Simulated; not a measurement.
**Trajectory cell In32As32 of zincblende InAs**

Method: DFT, PBEsol, PAW, plane waves.

Command:

```sh
dft run in.yaml --threads 11 --pin off --max-ram 102600MiB --runs-dir r --events-out ev --progress --plain --backend cuda --devices 0, --max-vram 75GiB
```

The input less its lattice and atoms:

```yaml
accuracy: low
crystal:
  symmetry: { detect: false }
kpoints:
  mp_grid: { grid: [1, 1, 1], shift: [0.25, 0.25, 0.25] }
hamiltonian:
  xc: pbesol
scf:
  occupations: { method: fermi_dirac, width: 0.1 }
md:
  ensemble: nvt_langevin
  timestep: 2.5
  n_steps: 240
  temperature: 900
  temperature_schedule: [{ n_steps: 120, end_temperature: 900 }, { n_steps: 120, end_temperature: 900 }]
  friction: 0.02
  initial_velocities: maxwell_boltzmann
  seed: 1
```

Start:

```
In As
1.0
    12.22337    0.00000    0.00000
     0.00000   12.22337    0.00000
     0.00000    0.00000   12.22337
In As
32 32
Direct
  0.00128 0.99735 0.00016
  0.99739 0.99901 0.50131
  0.00242 0.49766 0.00163
  0.00168 0.49989 0.50060
  0.49882 0.99937 0.99886
  0.50243 0.99855 0.49950
  0.50144 0.50330 0.00152
  0.50171 0.50125 0.49789
  0.25052 0.25166 0.99921
  0.25251 0.25104 0.49860
  0.25059 0.75074 0.00004
  0.24977 0.74945 0.50150
  0.74916 0.25093 0.00189
  0.74996 0.25265 0.50199
  0.74932 0.75177 0.99955
  0.74900 0.75043 0.50050
  0.25028 0.99705 0.25133
  0.24912 0.99997 0.75000
  0.24914 0.50177 0.24991
  0.24788 0.50041 0.75293
  0.74922 0.00077 0.25157
  0.75173 0.00072 0.74678
  0.75245 0.50086 0.25096
  0.74800 0.49926 0.75019
  0.00060 0.25116 0.24939
  0.00000 0.24664 0.75202
  0.99798 0.74908 0.25222
  0.99922 0.75078 0.75149
  0.50152 0.24810 0.25213
  0.49937 0.24779 0.75127
  0.49956 0.75197 0.25239
  0.49900 0.75081 0.74858
  0.12567 0.12379 0.12521
  0.12377 0.12730 0.62540
  0.12680 0.62430 0.12460
  0.12290 0.62521 0.62531
  0.62590 0.12545 0.12582
  0.62495 0.12420 0.62449
  0.62635 0.62743 0.12220
  0.62453 0.62182 0.62458
  0.37526 0.37520 0.12807
  0.37365 0.37543 0.62462
  0.37517 0.87363 0.12314
  0.37513 0.87547 0.62602
  0.87336 0.37381 0.12503
  0.87311 0.36887 0.62345
  0.87352 0.87568 0.12609
  0.87714 0.87462 0.62436
  0.37440 0.12474 0.37585
  0.37375 0.12800 0.87629
  0.37429 0.62655 0.37317
  0.37388 0.62477 0.87359
  0.87388 0.12764 0.37453
  0.87656 0.12407 0.87359
  0.87346 0.62112 0.37431
  0.87387 0.62591 0.87549
  0.12435 0.37480 0.37775
  0.12683 0.37562 0.87739
  0.12627 0.87361 0.37566
  0.12668 0.87528 0.87636
  0.62470 0.37818 0.37338
  0.62288 0.37436 0.87409
  0.62575 0.87766 0.37392
  0.62591 0.87518 0.87699
```

Some of the steps:

```tsv
step	free energy without the kinetic part, less step 0 (eV)	temperature (K)	largest force component (eV/Å)
0	0.000	886	0.71
5	0.658	699	0.96
10	2.046	633	1.84
15	3.276	561	2.24
20	4.064	778	2.31
25	4.795	638	2.61
30	5.101	715	2.34
35	5.204	977	2.40
40	5.459	894	2.03
45	5.899	859	2.17
50	6.273	879	2.64
55	6.636	805	2.51
60	6.750	679	2.02
65	6.399	688	1.82
70	6.377	790	2.15
75	6.668	861	2.35
80	6.523	896	2.41
85	6.794	935	2.51
90	7.366	925	2.86
95	7.387	946	3.21
100	6.644	915	2.33
105	6.601	1092	1.94
110	6.910	943	2.20
115	7.468	820	3.04
120	7.944	841	3.52
125	8.114	893	3.18
130	8.230	772	2.65
135	8.171	820	2.52
140	8.064	823	2.60
145	8.099	910	2.53
150	7.865	849	2.16
155	7.485	799	1.91
160	7.375	925	1.99
165	7.635	934	2.15
170	8.183	949	2.52
175	8.442	845	2.54
180	8.559	839	2.72
185	8.778	932	3.19
190	8.385	1144	3.18
195	7.561	1160	2.84
200	7.020	1116	2.03
205	7.535	1056	2.48
210	8.301	931	2.88
215	8.438	997	2.68
220	8.083	1055	2.16
225	7.829	1320	2.07
230	7.922	1094	2.26
235	8.318	942	2.19
240	8.606	804	2.38
```

Structure at step 120 of the program's count:

```xyz
64
Lattice="12.2234 0.0000 0.0000 0.0000 12.2234 0.0000 0.0000 0.0000 12.2234" Properties=species:S:1:pos:R:3 pbc="T T T"
In    0.0059   12.2096   12.0627
In   12.2120   12.0642    6.3072
In   11.9728    6.2405    0.3895
In   12.1208    6.3018    5.9289
In    6.2988    0.0111   12.0341
In    6.3013   12.0784    6.3366
In    5.8573    6.0654    0.1524
In    6.0553    6.1833    6.0790
In    3.2966    3.0499    0.2486
In    3.3861    3.2902    6.0251
In    2.9247    9.2833   12.1191
In    3.0170    8.7750    6.4071
In    8.8783    3.0538   12.1732
In    9.2355    3.0933    5.5796
In    9.2217    9.2408    0.0032
In    9.0060    9.0850    5.9755
In    3.1664   12.1804    3.1547
In    2.9198   12.0696    8.9566
In    2.8671    5.9366    3.0907
In    3.1247    6.1604    9.4906
In    8.9302   12.1554    3.0520
In    9.4050    0.3206    9.1604
In    9.1352    6.0700    2.9880
In    9.1427    6.1275    9.1845
In   12.2102    2.8858    3.0795
In   12.0964    3.1915    8.8322
In   12.2139    9.5688    3.2250
In   11.8708    9.0902    9.0105
In    6.1642    2.9042    3.3057
In    6.0151    2.6588    8.8853
In    6.0937    8.7509    3.1133
In    6.2750    9.2806    9.2134
As    1.5897    1.1406    1.5992
As    1.6228    1.7435    7.6179
As    1.4149    7.8333    1.7131
As    1.3660    7.2411    7.7906
As    7.5319    1.4504    1.5289
As    7.9247    1.6700    7.4063
As    7.7731    7.5153    1.2887
As    7.5921    7.7300    7.5800
As    4.6939    4.5171    1.8176
As    4.6384    4.8626    7.3981
As    4.5009   10.7238    1.2971
As    4.4968   10.4920    7.6350
As   10.5303    4.3938    1.4689
As   10.6279    4.6892    7.4058
As   10.7599   10.8663    1.5892
As   10.5947   10.6480    7.5798
As    4.8112    1.1870    4.9342
As    4.6409    1.3955   10.6895
As    4.2898    7.4187    4.4204
As    4.7171    7.7247   10.7320
As   10.6607    1.2004    4.5342
As   10.8526    1.9809   10.7081
As   10.8578    7.6495    4.3115
As   10.5441    7.6482   10.6961
As    1.5352    4.4842    4.4708
As    1.3774    4.5247   10.8233
As    1.7431   10.6945    4.7599
As    1.3357   10.7306   10.6512
As    7.6380    4.5143    4.4951
As    7.3013    4.6934   10.3182
As    7.4774   10.5824    4.3286
As    8.0308   10.8395   10.5334
```

End:

```
In As
1.0
    12.22337    0.00000    0.00000
     0.00000   12.22337    0.00000
     0.00000    0.00000   12.22337
In As
32 32
Cartesian
  0.2272 12.0978 12.1084
  0.2103 0.3507 6.0414
  12.1698 6.2376 0.3448
  0.4068 6.5829 6.3763
  6.0163 0.5103 12.0344
  5.7761 0.1430 6.3714
  6.0776 5.7744 0.1677
  6.4676 6.1338 6.0363
  2.8781 2.8454 0.1910
  2.9090 3.3151 6.1675
  3.0576 8.9718 12.1658
  3.0652 9.0842 5.9636
  9.1552 2.9771 12.1873
  9.7059 3.2820 6.3737
  8.8445 9.1742 12.2000
  9.0149 9.3232 6.2271
  3.0511 12.0433 3.1890
  2.6706 12.0706 9.0594
  2.8292 5.9572 3.0131
  3.0317 5.9710 9.5691
  8.7798 12.0713 2.9559
  9.0829 0.3851 9.1223
  8.9063 6.5234 3.1423
  9.1805 5.9806 9.4897
  11.8997 3.1856 3.0613
  12.1741 3.4443 9.1080
  12.1550 9.2042 3.1862
  11.6725 8.9190 9.3927
  6.1600 3.1136 3.1773
  5.8882 2.8707 8.8256
  5.4072 9.1662 3.0434
  6.1796 9.3946 9.1829
  1.4098 1.4712 1.5390
  1.5612 1.8795 7.7808
  1.4159 7.7303 1.6690
  1.5995 7.9421 8.0541
  7.4147 1.7749 1.5984
  7.6690 1.8832 7.3795
  7.0917 7.8790 1.6375
  7.5229 7.7497 7.7279
  4.5352 4.5294 1.7660
  4.6664 4.6925 7.5051
  4.5710 10.9093 1.2617
  4.3086 10.6833 7.6505
  10.4314 4.7779 1.4911
  10.9678 5.0211 7.8215
  10.5402 10.6403 1.4645
  10.7633 10.8998 7.8635
  4.1396 1.4149 4.8568
  4.2127 1.5677 10.5428
  4.4086 7.3252 4.6382
  4.8208 7.7030 10.6645
  10.5627 1.3549 4.3560
  10.9786 1.8070 10.8020
  10.6048 7.8095 4.7758
  10.4488 7.4572 11.0458
  1.1812 4.9068 4.5705
  1.4162 4.5741 10.9678
  1.3528 10.6704 4.6645
  1.3800 10.1992 10.5683
  7.9295 4.4876 4.7569
  7.3392 4.5492 10.7607
  7.1589 10.6592 4.5617
  7.5498 11.0113 10.4315
```

The run ended as planned.

Time: 2.9 min of wall time on one NVIDIA H100 with 11 processor threads, on a host shared with other runs; peak host memory 1.7 GiB.
